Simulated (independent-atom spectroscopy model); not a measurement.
Calculated: angle-resolved photoelectron peak ratio of a uniform film on a substrate, with effective attenuation lengths from TPP-2M inelastic mean free paths (nominal band gaps) corrected for elastic scattering by the single-scattering albedo, Dirac-Hartree-Slater cross sections, magic-angle geometry in the dipole approximation. Angles are from the surface normal. Film GaAs (5.24 g/cm³) on Si (2.33 g/cm³), photon energy 1486.7 eV, peaks Ga 2p3/2 (film) and Si 2s (substrate).

Attenuation lengths: 0.832 nm for the film peak in the film, 2.34 nm for the substrate peak in the film and 2.75 nm in the substrate.

**Question.** The model is R = R∞·[1 − exp(−d/(L_f cos θ))]/exp(−d/(L_s cos θ)), with L_f and L_s the lengths of the film and substrate peaks in the film, and R∞ = 2.945 the ratio of the two bulk signals. How thick is the film?

```csv
emission angle (°),film/substrate ratio
0,4.36
10,4.43
20,4.64
30,5.04
40,5.72
45,6.23
50,6.93
55,7.92
```

**Answer.** d = 1.4 nm. At normal emission 1 − exp(−d/L_f) = 0.814 and exp(−d/L_s) = 0.550, which gives R ≈ 4.36.
